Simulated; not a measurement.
**SnO, one structure, two calculations**

Cell: a refined structure from the COD.

```xyz
4
Lattice="3.7986 0.0000 0.0000 0.0000 3.7986 0.0000 0.0000 0.0000 4.8408" Properties=species:S:1:pos:R:3 pbc="T T T"
Sn    1.8993    0.0000    1.1468
Sn    0.0000    1.8993    3.6940
O     0.0000    0.0000    0.0000
O     1.8993    1.8993    0.0000
```

Atoms are numbered from 1 in the order listed; like atoms form one site, named after its first atom.

First run. Level of theory: DFT, PBE, plane waves and PAW, scalar-relativistic, 420 eV cutoff, Γ-centred 8×8×6 k-points, Fermi–Dirac smearing 0.02 eV.

```csv
site,atom,V_zz (10²¹ V/m²),η
Sn,1,-17.62,0.00
O,3,0.11,0.00
```

Second run. The same atoms and settings, except that the mesh is 12×12×10 and the Fermi–Dirac smearing is 0.05 eV.

Question: What does the second run give?

Answer: 

```json
{"site": "Sn", "atom": "1", "V_zz": "-17.61", "η": "0.00", "change of V_zz": "+0.01"}
{"site": "O", "atom": "3", "V_zz": "0.11", "η": "0.00", "change of V_zz": "0.00"}
```

No V_zz moves by more than 0.01. Isomer shifts (Sn against SnO₂, from the density at the nucleus and a line fitted to measured compounds for each functional; the lines scatter by about 0.1 mm/s, so smaller changes between functionals mean little): Sn 2.69 → 2.69 mm/s.

At this cell the principal stresses reach 5 GPa in size with PBE, which can matter for small gradients. The largest force is 0.5 eV/Å, so the atoms aren't at the calculated equilibrium and relaxing them would move these values. Without spin–orbit coupling (the program notes it for Sn) the gradients can shift by some per cent, and by up to a factor of two, as the program warns. Semilocal functionals make gaps too small and can close them, so the real compound need not be a metal.

Time and hardware: of two timed runs behind this (inputs of 4 atoms), the shorter took 4.6 s of wall time and the longer 12 s, on one thread of Intel Xeon 6975P-C (Granite Rapids). Launch command: `dft run input.yaml --threads 1 --pin off --max-ram 3072MiB --backend cpu --events-out ev --progress --plain --runs-dir out`. The hosts were shared, and the program was a development build.
